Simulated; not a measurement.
Starting cell, YN (rock salt):

```
CELL_PARAMETERS angstrom
      0.00000     4.85611     4.85611
      2.42806     2.42806     4.85611
      2.42806     2.42806     0.00000
ATOMIC_POSITIONS crystal
  Y  0.00000 0.50000 0.50000
  Y  0.50000 0.50000 0.50000
  N  0.00000 0.00000 0.00000
  N  0.50000 0.00000 0.00000
```

The atoms are displaced by Q × the pattern below (from a DFPT mode at X = (0.5, 0.5, 0.0), largest move 1; Q in Å), at fixed cell. (q is in reciprocal vectors of the primitive cell; the cell shown is doubled to hold the pattern.)

```csv
atom,x,y,z
Y1,0.000,0.000,-1.000
Y2,0.000,0.000,1.000
N3,0.000,0.000,0.558
N4,0.000,0.000,-0.558
```

Method: PBEsol (plane waves to 420 eV, PAW, scalar-relativistic). k mesh 12×12×12 (Γ-centred), Fermi-Dirac smearing 0.05 eV. The relaxation of YN began in Pnma and ended in this group. YN is run without spin polarisation. YN was relaxed with its symmetry unable to fall.

| Q (Å) | −dE/dQ from forces (eV/Å) |
|---|---|
| -0.100 | 4.041 |
| -0.083 | 3.293 |
| -0.067 | 2.586 |
| -0.050 | 1.911 |
| -0.033 | 1.261 |
| -0.017 | 0.627 |
| 0.000 | 0.000 |
| 0.017 | -0.627 |
| 0.033 | -1.261 |
| 0.050 | -1.911 |
| 0.067 | -2.586 |
| 0.083 | -3.293 |
| 0.100 | -4.041 |

What harmonic wavenumber does the curvature at Q = 0 give?

234 cm⁻¹. E″ = 37.52 eV/Å², M = Σ mᵢ|uᵢ|² = 186.5 u, ν̃ = 521.5·√(|E″|/M).

(For displaced atoms, the force is minus the slope of the energy, and its curvature is a force constant, which sets phonon frequencies.)
